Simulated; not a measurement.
In DFT-LDA with PAW potentials, HfTe2 in the CdI2 type structure (P-3m1) relaxes to a = 3.837 Å, c = 6.505 Å. Hf has 6 nearest neighbours from 2.84 Å (octahedral); Te has 3 nearest neighbours from 2.84 Å (trigonal pyramidal). Against the elements it lies at -79 kJ/mol of atoms, with no fitted shifts.

Electronic character: metallic (no gap).

The bulk modulus is 32.3 GPa. The highest mode at Γ lies at 186 cm⁻¹.

The workflow started from a Materials Project entry (that database holds measured and hypothetical structures alike); the Crystallography Open Database copy checked does not list it. Whether it is the stable phase at ambient conditions was not checked. The LDA relaxation kept the symmetry of its start; of distortions, only those at the zone centre were tested. No spin polarisation was allowed. A crystal of weakly bound layers computed without a dispersion correction: the cell and the soft elastic constants depend strongly on that. As this level gives no gap, phonon frequencies hold no LO–TO term and depend on the k-mesh and smearing (Fermi–Dirac, 0.1 eV here). The references are the lowest solids computed at this level, not always the standard phases. Scalar-relativistic: spin–orbit coupling is off unless named, which matters more the heavier the elements.

Potentials: the later of the program's two PAW sets.
